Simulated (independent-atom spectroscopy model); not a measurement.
Angle-resolved photoemission from 0.46 nm Fe on SrTiO₃

Simulated: angle-resolved photoelectron peak ratio of a uniform film on a substrate, with effective attenuation lengths from TPP-2M inelastic mean free paths (nominal band gaps) corrected for elastic scattering by the single-scattering albedo, Dirac-Hartree-Slater cross sections, magic-angle geometry in the dipole approximation. Angles are from the surface normal. Film Fe (7.33 g/cm³) on SrTiO₃ (5.12 g/cm³), photon energy 9251.7 eV, peaks Fe 1s (film) and Ti 1s (substrate).

Attenuation lengths: 2.60 nm for the film peak in the film, 4.83 nm for the substrate peak in the film and 5.83 nm in the substrate.

The ratio is R = R∞·[1 − exp(−d/(L_f cos θ))]/exp(−d/(L_s cos θ)), with L_f and L_s the first two lengths and R∞ = 3.698 the ratio of the bulk signals, which holds the third.

```
emission angle (°)  film/substrate ratio
                 0                 0.659
                10                 0.669
                20                 0.702
                30                 0.762
                40                 0.863
                45                 0.936
                50                  1.03
                55                  1.16
```
